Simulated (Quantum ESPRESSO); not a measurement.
```yaml
crystal:
  lattice:
    - [3.93109, 0.00000, 0.00000]
    - [0.00000, 3.93109, 0.00000]
    - [0.00000, 0.00000, 3.99035]
  atoms:
    - { symbol: Na, position: [0.00000, 0.00000, 0.00000] }
    - { symbol: Mg, position: [0.50000, 0.50000, 0.50000] }
    - { symbol: F, position: [0.50000, 0.50000, 0.00000] }
    - { symbol: F, position: [0.00000, 0.50000, 0.50000] }
    - { symbol: F, position: [0.50000, 0.00000, 0.50000] }
```
The cell was made here from a computed Materials Project entry: strained by +1 % along the cube axis and by -0.5 % across it, atoms relaxed (PBE without dispersion, pw.x of a modified build of Quantum ESPRESSO, symmetry kept). The parent is NaMgF3 in Pm-3m; whether this form has been observed was not checked. Stability against distortions was not tested.

A lattice sum over point charges, one formal value an element (Na +1, Mg +2, F -1), with no Sternheimer factor, costs far less than a self-consistent run. Taken along the main axis of each site's self-consistent tensor, it gives:

```csv
site,"V along that axis, point charges (a.u.)"
Mg (atom 2),0.003
F1 (atom 3),0.097
"F2 (atoms 4, 5)",0.106
```

How do the values of a PBE PAW density (pw.x of Quantum ESPRESSO, JTH datasets) with the all-electron reconstruction of Petrilli and co-workers compare?


```json
[
 {"site": "Mg", "Vzz, PAW (a.u.)": "0.041", "PAW over point charges": "12"},
 {"site": "F1", "Vzz, PAW (a.u.)": "0.351", "PAW over point charges": "3.6"},
 {"site": "F2", "Vzz, PAW (a.u.)": "0.347", "PAW over point charges": "3.3"}
]
```
  Cores are frozen. Against all-electron runs on small test molecules, this scheme's |Vzz| missed by −6 to +4 % (−29 % in KF) on F. Mg had no test against all-electron runs.
